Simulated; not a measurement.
# Data sheet: ZrO2 (DFT)

ZrO2:
```yaml
crystal:
  lattice:
    - [5.18927, 0.00000, 0.00000]
    - [0.00000, 5.24175, 0.00000]
    - [-0.90378, 0.00000, 5.30262]
  atoms:
    - { symbol: Zr, position: [0.72429, 0.95615, 0.78985] }
    - { symbol: Zr, position: [0.27571, 0.04385, 0.21015] }
    - { symbol: Zr, position: [0.27571, 0.45615, 0.71015] }
    - { symbol: Zr, position: [0.72429, 0.54385, 0.28985] }
    - { symbol: O, position: [0.06488, 0.17384, 0.85019] }
    - { symbol: O, position: [0.93512, 0.82616, 0.14981] }
    - { symbol: O, position: [0.93512, 0.67384, 0.64981] }
    - { symbol: O, position: [0.06488, 0.32616, 0.35019] }
    - { symbol: O, position: [0.54892, 0.25674, 0.02471] }
    - { symbol: O, position: [0.45108, 0.74326, 0.97529] }
    - { symbol: O, position: [0.45108, 0.75674, 0.47529] }
    - { symbol: O, position: [0.54892, 0.24326, 0.52471] }
```

Space group P2_1/c (No. 14); conventional cell a = 5.1893 Å, b = 5.2417 Å, c = 5.3791 Å, α = 90.00°, β = 99.67°, γ = 90.00°.

Method: the unnamed program at the PBE level (PAW). Geometry: relaxed at this level of theory. Other levels are named where they apply.

**Cell and energy**

| Quantity | Result |
|---|---|
| Volume per atom | 12.02 Å³ |
| Density | 5.67 g/cm³ |
| Formation energy from the elements (no fitted shifts) | -3.40 eV/atom |

**Electronic structure**

| Quantity | Result |
|---|---|
| Band gap | 3.66 eV (indirect) |
| Valence-band maximum | at Γ |
| Conduction-band minimum | at Y2 (k = 0.500, 0.000, 0.000 in fractions of the reciprocal vectors) |
| Smallest direct gap on the standard path | 3.72 eV |

The cell was relaxed with PBE under the symmetry of its start. The run is not spin-polarised. The references are the lowest solids computed at this level, not always the standard phases (solids in place of the gases). Scalar-relativistic: spin–orbit coupling is off unless named, which matters more the heavier the elements.

Potentials: the earlier of the program's two PAW sets.
